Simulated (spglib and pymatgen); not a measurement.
Space group Pm-3m (No. 221); a = b = c = 4.0878 Å, α = β = γ = 90.00°

```
atom  site  symmetry       x       y       z
----  ----  --------  ------  ------  ------
Sc      1a      m-3m  0.0000  0.0000  0.0000
Al      3c    4/mm.m  0.0000  0.5000  0.5000
```

**Question.** What layers does a cut along (211) meet, and what is the surface unit cell?

**Answer.** Surface mesh 5.781 Å × 7.080 Å, angle 90.0°, area 40.93 Å². The stacking repeats (up to a lateral shift) every 1.669 Å. Layers (atoms within 0.1 Å grouped), per mesh:

```csv
layer,height (Å),atoms,gap to next (Å)
1,0.00,Al Sc,0.83
2,0.83,Al2,0.83
```

The structure is the DFT-relaxed one (GGA, GGA+U or r2SCAN) of Materials Project entry mp-2121. Analysis: spglib and pymatgen, 0.01 Å.
